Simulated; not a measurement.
In LDA (plane waves, PAW), WO3 in the ReO3 type structure (Pm-3m) relaxes to a = 3.776 Å. W has 6 nearest neighbours from 1.89 Å (octahedral); O has 2 nearest neighbours from 1.89 Å (linear). Against the elements it lies at -2.22 eV/atom, with no fitted shifts.

It is gapped at this level: 0.55 eV (indirect). The valence maximum lies at R and the conduction minimum at Γ.

An equation-of-state fit gives a bulk modulus of 260 GPa. The relaxed-ion elastic constants in GPa are C11 = 684, C12 = 48.9, C44 = 70.2. The elastic constants imply a Debye temperature near 607 K. Perturbation theory gives ε∞ = 9.23. Born charges are W +13.23, O -4.41 e. The phonon dispersion is unstable, down to 292i cm⁻¹. Without the LO–TO term the highest mode at Γ lies at 592 cm⁻¹.

The workflow started from a Materials Project entry (that database holds measured and hypothetical structures alike); the Crystallography Open Database copy checked does not list it. COD files the formula under space group No. 2, 14, 62, 129, 130, 191. Its standing as an ambient phase is unchecked. The LDA relaxation kept the symmetry of its start. No spin polarisation was allowed. No Hubbard U is applied. The references are the lowest solids computed at this level, not always the standard phases (solids in place of the gases). Scalar-relativistic: spin–orbit coupling is off unless named, which matters more the heavier the elements.

Potentials: the later of the program's two PAW sets.
